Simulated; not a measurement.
Given:

TeO2:
```cif
data_O8Te4
_chemical_formula_sum 'Te4 O8'
_space_group_name_H-M_alt 'P 1'
_space_group_IT_number 1
_cell_length_a 4.84360
_cell_length_b 4.84605
_cell_length_c 7.70383
_cell_angle_alpha 90.000
_cell_angle_beta 90.000
_cell_angle_gamma 90.000
loop_
_space_group_symop_operation_xyz
  'x, y, z'
loop_
_atom_site_label
_atom_site_type_symbol
_atom_site_fract_x
_atom_site_fract_y
_atom_site_fract_z
_atom_site_occupancy
Te1 Te 0.72004 0.47011 0.62500 1
Te2 Te 0.77996 0.52989 0.12500 1
Te3 Te 0.27996 0.97011 0.87500 1
Te4 Te 0.22004 0.02989 0.37500 1
O1 O 0.11093 0.26185 0.19098 1
O2 O 0.38907 0.73815 0.69098 1
O3 O 0.88907 0.76185 0.30902 1
O4 O 0.61093 0.23815 0.80902 1
O5 O 0.98794 0.13871 0.55902 1
O6 O 0.51206 0.86129 0.05902 1
O7 O 0.01206 0.63871 0.94098 1
O8 O 0.48794 0.36129 0.44098 1
```

This is the r²SCAN-relaxed structure.

Q: All from plane-wave PAW r²SCAN, unless another level is named. Estimate the hole effective mass.

A: 1.2, 2.9, 6.8 mₑ (principal values).

Q: And the band gap?

A: 3.43 eV (indirect).

Q: And the HSE06 gap on the r²SCAN cell?

A: 4.16 eV.

Q: Predict the smallest direct gap on the standard path.

A: 3.50 eV.

Q: Next, the electron effective mass?

A: 0.81, 0.98, 1.3 mₑ (principal values).

Q: What about the valence-band maximum?

A: on the Y–Γ line, 31 % of the way from Y.

Space group P4_12_12. The first step of the workflow began from a Materials Project structure, measured or hypothetical; the Crystallography Open Database files this formula in space group No. 92, but the cells were not matched. Its standing as an ambient phase is unchecked. The r²SCAN relaxation kept the symmetry of its start; whether a distortion lowers the energy is not shown. Point labels and valley counts follow the cell and symmetry of the run, lower than the named group. Scalar-relativistic: spin–orbit coupling is off unless named, which matters more the heavier the elements.

Potentials: the later of the program's two PAW sets.
